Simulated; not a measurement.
NaH (rock salt, space group No. 225) at seven volumes, PBE in a plane-wave PAW code, scaled uniformly. One row is withheld.

```tsv
V (Å³/atom)	P (GPa)	gap on the k-mesh (eV)
12.834	2.61	3.94
13.257	1.61	3.89
13.680	?	?
14.103	0.00	3.78
14.526	-0.65	3.73
14.949	-1.22	3.68
15.372	-1.71	3.64
```

Problem. Fit the shown pressures and predict the withheld one.

Solution. P = (3/2)B₀(x^(7/2) − x^(5/2))[1 + (3/4)(B′ − 4)(x − 1)] with x = (V₀/V)^(2/3). Least squares on the six rows gives V₀ = 14.102 Å³/atom, B₀ = 23.3 GPa, B′ = 3.69. At V = 13.680, x = 1.0205 and P = 0.75 GPa. The run itself gave 0.75 GPa.

Problem. Do the same for the gap.

Solution. A parabola in y = ln(V/V₀) gives E_g = 3.78 + (-1.7)y + (0)y² eV; at y = -0.0304 that is 3.83 eV. The run gave 3.83 eV.

Space group Fm-3m (rock salt). Symmetry was held in the PBE relaxation.

Potentials: the later of the program's two PAW sets.
